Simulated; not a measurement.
## CaTiO3, first-principles data

CaTiO$_{3}$:
```yaml
crystal:
  lattice:
    - [5.43755, 0.00000, 0.00000]
    - [0.00000, 7.59242, 0.00000]
    - [0.00000, 0.00000, 5.33579]
  atoms:
    - { symbol: Ca, position: [0.54419, 0.75000, 0.50949] }
    - { symbol: Ca, position: [0.45581, 0.25000, 0.49051] }
    - { symbol: Ca, position: [0.95581, 0.25000, 0.00949] }
    - { symbol: Ca, position: [0.04419, 0.75000, 0.99051] }
    - { symbol: Ti, position: [0.50000, 0.50000, 0.00000] }
    - { symbol: Ti, position: [0.00000, 0.50000, 0.50000] }
    - { symbol: Ti, position: [0.00000, 0.00000, 0.50000] }
    - { symbol: Ti, position: [0.50000, 0.00000, 0.00000] }
    - { symbol: O, position: [0.47993, 0.75000, 0.07918] }
    - { symbol: O, position: [0.52007, 0.25000, 0.92082] }
    - { symbol: O, position: [0.02007, 0.25000, 0.57918] }
    - { symbol: O, position: [0.97993, 0.75000, 0.42082] }
    - { symbol: O, position: [0.79075, 0.95836, 0.79136] }
    - { symbol: O, position: [0.20925, 0.04164, 0.20864] }
    - { symbol: O, position: [0.70925, 0.04164, 0.29136] }
    - { symbol: O, position: [0.29075, 0.95836, 0.70864] }
    - { symbol: O, position: [0.29075, 0.54164, 0.70864] }
    - { symbol: O, position: [0.70925, 0.45836, 0.29136] }
    - { symbol: O, position: [0.20925, 0.45836, 0.20864] }
    - { symbol: O, position: [0.79075, 0.54164, 0.79136] }
```

Space group Pnma (No. 62); conventional cell a = 5.438 Å, b = 7.592 Å, c = 5.336 Å, α = β = γ = 90.00°.

Method: PBEsol in a plane-wave PAW code. Structure relaxed to zero pressure with the same functional. Other levels are named where they apply.

**Cell and energy**

| Item | Result |
|---|---|
| Volume per atom | 11.01 Å³ |
| Density | 4.10 g/cm³ |
| Formation energy from the elements (no fitted shifts) | -3.21 eV/atom |

**Electronic structure**

| Item | Value |
|---|---|
| Band gap | 2.43 eV (direct) |
| Valence-band maximum | at Γ |
| Conduction-band minimum | at Γ |
| Electron effective mass, band 1 of 2 at the edge | 0.68 along x, 0.85 along y, 0.74 along z (mₑ) |
| Electron effective mass, band 2 of 2 at the edge | 0.75 along x, 0.50 along y, 0.93 along z (mₑ) |
| Hole effective mass | 0.38, 0.85, 2.2 mₑ (principal values) |
| HSE06 gap on the PBEsol cell | 3.94 eV |

**Mechanics**

| Item | Result |
|---|---|
| Bulk modulus (Birch–Murnaghan fit) | 186 GPa |
| Pressure derivative B′ | 4.3 |
| Elastic constants (relaxed ions, GPa) | C11 = 321, C22 = 341, C33 = 311, C12 = 109, C13 = 133, C23 = 110, C44 = 107, C55 = 109, C66 = 120 |
| Mechanical stability | stable (all eigenvalues of C positive) |
| Hill bulk and shear moduli | 186 and 108 GPa |
| Young's modulus | 272 GPa |
| Poisson's ratio | 0.26 |
| Debye temperature from the elastic constants | 764 K |

**Phonons**

| Item | Result |
|---|---|
| Highest zone-centre frequency (without LO–TO term) | 799 cm⁻¹ |
| Zone-centre stability | no imaginary mode at Γ |
| Dynamical stability on the path | stable (no imaginary branch) |
| Zero-point energy | 63.0 meV/atom |
| Vibrational entropy at 300 K | 19.4 J/(K·mol of atoms) |

The workflow started from a Materials Project entry (that database holds measured and hypothetical structures alike); the Crystallography Open Database files this formula in space group No. 62, but the cells were not matched. Whether it is the stable phase at ambient conditions was not checked. The cell was relaxed with PBEsol under the symmetry of its start. No spin polarisation was allowed. The references are the lowest solids computed at this level, not always the standard phases (solids in place of the gases).

Potentials: the earlier of the program's two PAW sets. The files were generated under PBE; for other functionals the program regenerates the frozen cores, and for LDA and PBEsol the local potential too.
